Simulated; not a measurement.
A plane-wave DFT run (scalar-relativistic PAW potentials unless the input names others): input and command.

```yaml
crystal:
  lattice:
    - [-4.346712, -4.34671, -1.0e-05]
    - [-1.6e-05, 4.346736, 4.346664]
    - [-4.337228, 4.337216, -4.337127]
  atoms:
    - { symbol: B, position: [0.500068224, 0.5003021452, 0.0035027989] }
    - { symbol: "N", position: [0.349291347, 0.1987356514, 0.9265824885] }
    - { symbol: "N", position: [0.8334041434, 0.1669568596, 0.9122830936] }
    - { symbol: "N", position: [0.6649617451, 0.3353688167, 0.5779641697] }
    - { symbol: "N", position: [0.1702379258, 0.3353686178, 0.5779664928] }
    - { symbol: "N", position: [0.5000590989, 0.5002805485, 0.2193131873] }
    - { symbol: "N", position: [0.0010718027, 0.5022994402, 0.2510562371] }
    - { symbol: "N", position: [0.3492852994, 0.6510609929, 0.926585902] }
    - { symbol: "N", position: [0.8016325146, 0.6510687964, 0.9265907489] }
    - { symbol: "N", position: [0.6649595742, 0.8300859276, 0.5779671395] }
    - { symbol: "N", position: [0.1667180398, 0.8336049852, 0.5977183634] }
    - { symbol: "N", position: [0.4980553836, 0.9992832972, 0.2510464433] }
    - { symbol: "N", position: [0.0010676801, 0.9992853124, 0.2510503634] }
    - { symbol: Al, position: [0.5018038063, 0.0011621731, 0.0007165912] }
    - { symbol: Al, position: [0.9992079859, 0.0011685722, 0.0007217334] }
    - { symbol: Al, position: [0.8333867389, 0.1669429696, 0.6596284159] }
    - { symbol: Al, position: [0.3372808495, 0.1747314933, 0.6724791653] }
    - { symbol: Al, position: [0.6643688405, 0.3359764896, 0.3254970849] }
    - { symbol: Al, position: [0.1714504543, 0.3359792506, 0.3254990641] }
    - { symbol: Al, position: [0.9991899001, 0.4985367554, 0.0007312392] }
    - { symbol: Al, position: [0.8256003497, 0.6630495113, 0.6724919165] }
    - { symbol: Al, position: [0.3372806841, 0.6630439685, 0.6724860036] }
    - { symbol: Al, position: [0.6643690985, 0.8289021449, 0.3254984948] }
    - { symbol: Al, position: [0.1667313481, 0.8336246989, 0.340401299] }
basis:
  ecutwfc: 420
kpoints:
  mp_grid: { grid: [4, 4, 3] }
hamiltonian:
  xc: pbe
scf:
  occupations: { method: gaussian, width: 0.02 }
  max_iter: 50
output:
  forces: true
  eigenvalues: true
  stress: true
total_charge: 0.5
```

```bash
dft run input.yaml --threads 4 --pin off --max-ram 9216MiB --backend cpu --events-out ev --progress --plain --runs-dir out
```

Abridged log:
```
Warning: the atoms were moved onto the symmetric positions of the space group found under crystal.symmetry.tolerance 1.0e-5 (fractional; ...
Basis set: ecut = 420 eV, 4771 PW (Γ), exchange–correlation on 90×90×108 points (8 copies of the dense FFT grid, shifted against one another)
Bands: 72, of which v1, the nominal top of the filled ones, is band 48 counted from 1 (47 counted from 0)
Symmetry: 2 space group operations
k-points: 17 of 48 (time reversal used)
SCF iter   1: F=—  HF=-10710.205225 eV  |F-HF|=—  |Δ(HF+E_count)|=         —  Δρ=5.87e-3  dr2=8.84e-2  ethr=1.77e-3  ⟨swp⟩=6.0  Hψ=5554  notcnv=0  defer=190
SCF iter   2: F=—  HF=-10710.183537 eV  |F-HF|=—  |Δ(HF+E_count)|=   2.17e-2  Δρ=1.67e-3  dr2=9.66e-3  ethr=9.26e-5  ⟨swp⟩=3.0  Hψ=2334  notcnv=0  defer=287
SCF iter   3: F=—  HF=-10710.181806 eV  |F-HF|=—  |Δ(HF+E_count)|=   1.73e-3  Δρ=3.26e-4  dr2=4.29e-4  ethr=1.01e-5  ⟨swp⟩=2.0  Hψ=1642  notcnv=0  defer=32
automatic band count: iteration 3 solves 57 bands in place of 72: the levels show a gap, and the empty bands left out lie too high to hold charge; the band table lists the bands solved (type scf.n_extra_bands for more)
SCF iter   4: F=—  HF=-10710.181805 eV  |F-HF|=—  |Δ(HF+E_count)|=   1.06e-6  Δρ=4.98e-5  dr2=7.86e-6  ethr=4.50e-7  ⟨swp⟩=2.0  Hψ=1511  notcnv=0  defer=32
SCF iter   5: F=—  HF=-10710.182295 eV  |F-HF|=—  |Δ(HF+E_count)|=   4.91e-4  Δρ=1.45e-5  dr2=5.00e-7  ethr=8.23e-9  ⟨swp⟩=2.1  Hψ=1749  notcnv=0  defer=32
SCF iter   6: F=-10710.182295 eV  HF=-10710.182295 eV  |F-HF|=1.74e-9  |Δ(HF+E_count)|=   3.04e-8  Δρ=3.51e-6  dr2=2.48e-8  ethr=1.05e-10  ⟨swp⟩=8.6  Hψ=3956  notcnv=0
SCF 1 converged in 6 iterations: F = -10710.182295 eV  dr2 = 2.48e-8
SCF converged after 6 iterations
Free energy (F): -10710.182295 eV
Harris-Foulkes:  -10710.182295 eV  (|F-HF|=1.74e-9)
Internal energy: -10710.179912 eV  (E = F + TS)
E sigma→0 (E₀):  -10710.181104 eV
Entropy (-TS):   -0.002383 eV (-0.099 meV/atom)
Fermi energy:    6.943247 eV
--- Forces (eV/Å), atoms counted from 1 ---
  atom   1  B     -0.04310037     0.04310037    -0.04375286
  atom   2  N     -0.05156585     0.05156585     0.07313548
  atom   3  N      0.02823464    -0.02823464     0.02752002
  atom   4  N      0.01103431    -0.00508776     0.01110378
  atom   5  N      0.00508776    -0.01103431     0.01110378
  atom   6  N      0.09267060    -0.09267060     0.09366681
  atom   7  N      0.03370263    -0.03370263     0.05911897
  atom   8  N     -0.05225125    -0.07328169    -0.05171831
  atom   9  N      0.07328169     0.05225125    -0.05171831
  atom  10  N      0.01078635    -0.01078635     0.00564814
  atom  11  N     -0.01255540     0.01255540    -0.01188546
  atom  12  N      0.05935479    -0.03348327     0.03332328
  atom  13  N      0.03348327    -0.05935479     0.03332328
  atom  14  Al    -0.03794691     0.04160513    -0.04238402
  atom  15  Al    -0.04160513     0.03794691    -0.04238402
  atom  16  Al     0.02689839    -0.02689839     0.02681272
  atom  17  Al     0.04310855    -0.04310855     0.01718634
  atom  18  Al    -0.06242363     0.02094076    -0.06204328
  atom  19  Al    -0.02094076     0.06242363    -0.06204328
  atom  20  Al    -0.04199248     0.04199248    -0.03668101
  atom  21  Al     0.01760206    -0.04364308     0.04349954
  atom  22  Al     0.04364308    -0.01760206     0.04349954
  atom  23  Al    -0.06187940     0.06187940    -0.02121417
  atom  24  Al    -0.05255636     0.05255636    -0.05304728
--- Stress (GPa, compression-positive) ---
        1.989429      -0.101717       0.103838
       -0.101717       1.989429      -0.103838
        0.103838      -0.103838       1.991321
  P = ⅓ Tr σ = 1.9901 GPa (19.901 kbar)
```

Task: What is wrong with this input?

Result: The fault is a net charge on a solid that should be neutral, 0.5 electrons a cell too few, offset by a uniform background, so that energy and pressure hang on that convention (total_charge: not typed → 0.5, the first being the value of the sound run). Setting it back cures it. The run converged all the same, with a total energy on another zero, pressure 1.99 GPa (with the neutralising background of the charged cell), largest force 0.161 eV/Å, no gap on the mesh, so convergence alone doesn't show that an input is right. A reference run from the same start on usual settings converged with pressure -0.07 GPa, largest force 0.012 eV/Å, gap on the mesh 3.25 eV.

The run took 1.9 s on 4 threads of AMD EPYC 9R45 96-Core Processor (Zen 5) (shared host), peak memory 0.83 GiB.